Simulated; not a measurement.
Is this In₃Sb₂As stable against decomposition?

The calculation used an electronic-structure code, DFT PBE, scalar-relativistic, plane waves, PAW. All cells share a 420 eV cutoff and Γ-centred k meshes spaced at most about 0.3 Å⁻¹ (about 0.25 or finer for metals, 2π included). No spin polarisation.

Energies over the elements count from the elements' standard structures at the same level, with no fitted energy shifts.

These are static total energies at zero pressure. These runs have no spin–orbit coupling, which can matter for Sb. The reference form of As is held partly by dispersion forces, which this level lacks.

The competitors are the elements and 9 reference phases of this chemical system (from databases or known types, among them In2Sb, In2SbAs, In3As, In3Sb, In5Sb3, InAs, InSb, InSb3), relaxed at the same level; other known phases may be missing.

The candidate was reached from: Sb and As ordered on wurtzite sites.

```cif
data_structure
_symmetry_space_group_name_H-M 'P6_3mc'
_symmetry_Int_Tables_number 186
_cell_length_a 4.5783
_cell_length_b 4.5783
_cell_length_c 22.5899
_cell_angle_alpha 90.000
_cell_angle_beta 90.000
_cell_angle_gamma 120.000
_cell_volume 410.06
loop_
_atom_site_label
_atom_site_type_symbol
_atom_site_symmetry_multiplicity
_atom_site_Wyckoff_symbol
_atom_site_fract_x
_atom_site_fract_y
_atom_site_fract_z
_atom_site_occupancy
In1 In 2 b 0.66667 0.33333 0.17294 1
In2 In 2 b 0.66667 0.33333 0.50043 1
In3 In 2 b 0.66667 0.33333 0.82742 1
Sb1 Sb 2 b 0.66667 0.33333 0.62742 1
Sb2 Sb 2 b 0.66667 0.33333 0.95516 1
As1 As 2 b 0.66667 0.33333 0.29213 1
```

The lowest competing mixture at this composition:

| phase | space group | source | share of atoms | ΔE_f (eV/atom) |
| --- | --- | --- | --- | --- |
| InAs | F-43m (No. 216) | COD | 0.3333 | -0.244 |
| InSb | F-43m (No. 216) | COD | 0.6667 | -0.128 |

**Question.** What are the hull's energy here, the candidate's formation energy and its margin?

**Answer.** The hull lies at -0.167 eV/atom, the weighted sum of the last column. The candidate has -0.135 eV/atom, which is 32 meV/atom above it (31 meV/atom from unrounded values). The candidate matches no cell in the subsets of the Crystallography Open Database and the Materials Project at hand. That margin is within the range where metastable phases are often made. Whether it is a true minimum wasn't tested by phonons.
